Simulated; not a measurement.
KMgF3:
```cif
data_F3KMg
_chemical_formula_sum 'K1 Mg1 F3'
_space_group_name_H-M_alt 'Pm-3m'
_space_group_IT_number 221
_space_group_name_Hall '-P 4 2 3'
_cell_length_a 3.90848
_cell_length_b 3.90848
_cell_length_c 3.90848
_cell_angle_alpha 90.000
_cell_angle_beta 90.000
_cell_angle_gamma 90.000
loop_
_atom_site_label
_atom_site_type_symbol
_atom_site_symmetry_multiplicity
_atom_site_Wyckoff_symbol
_atom_site_fract_x
_atom_site_fract_y
_atom_site_fract_z
_atom_site_occupancy
K1 K 1 b 0.50000 0.50000 0.50000 1
Mg1 Mg 1 a 0.00000 0.00000 0.00000 1
F1 F 3 d 0.00000 0.00000 0.50000 1
```

Relaxed with LDA.

Question: Decompose the optical modes at the zone centre into irreducible representations, and say which are infrared and Raman allowed.

Answer: Point group m-3m: Γ_opt = 3T1u + T2u. Infrared: T1u. Raman: none.

Question: Assign frequencies (DFPT, plane-wave PAW LDA; without the LO–TO term).

Answer: T1u 156, T2u 186, T1u 286, T1u 513 cm⁻¹.

The LDA relaxation kept the symmetry of its start; phonons on a q-mesh show no instability.

Potentials: the later of the program's two PAW sets.
